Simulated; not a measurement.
MgAl₃N₃O:
```
CELL_PARAMETERS angstrom
      5.04493     0.00000     0.00000
      0.00000     3.15421     0.00000
     -0.01139     0.00000     5.49595
ATOMIC_POSITIONS crystal
  Mg 0.48981 0.00000 0.33417
  Al 0.01478 0.50000 0.15421
  O  0.90525 0.00000 0.33432
  N  0.37084 0.50000 0.15113
  Al 0.48664 0.50000 0.83566
  Al 0.00731 0.00000 0.67788
  N  0.87237 0.50000 0.83096
  N  0.37301 0.00000 0.68167
```

Relaxed with PBEsol. Special points in fractions of this cell's reciprocal vectors: Γ (0.000, 0.000, 0.000); Z (0.000, 0.500, 0.000); D (0.000, 0.500, 0.500); B (0.000, 0.000, 0.500); A (-0.500, 0.000, 0.500); E (-0.500, 0.500, 0.500); C2 (-0.500, 0.500, 0.000); Y2 (-0.500, 0.000, 0.000).

Task: List the band energies nearest the valence-band maximum at these points for the unnamed program at the PBEsol level (PAW).

Result: In eV from the valence-band maximum; about four levels below and three above (degenerate sets whole), none deeper than 8.9 eV; points with the same levels are listed once.

```
k                     below           above
--  -----------------------  --------------
Γ    -1.19 -1.06 -0.36 0.00  1.80 4.41 5.20
Z   -2.55 -2.11 -1.75 -1.67  4.85 5.11 5.76
D   -2.84 -2.08 -1.12 -0.67  4.00 4.50 5.37
B   -2.05 -1.15 -1.04 -0.07  3.88 4.40 6.11
A   -1.93 -1.77 -1.51 -0.13  4.07 5.04 5.42
E   -1.95 -1.94 -1.31 -0.78  3.33 4.20 4.76
C2  -1.83 -1.77 -1.59 -1.31  4.76 5.24 5.94
Y2  -1.83 -1.58 -0.37 -0.03  2.96 4.42 4.93
```

Space group Pm. The start of the workflow was typed in or built on a structure type; neither database checked (COD, Materials Project) lists it. Whether it is the stable phase at ambient conditions was not checked. The PBEsol relaxation kept the symmetry of its start; whether a distortion lowers the energy is not shown.

Potentials: the earlier of the program's two PAW sets. The files were generated under PBE; for other functionals the program regenerates the frozen cores, and for LDA and PBEsol the local potential too.
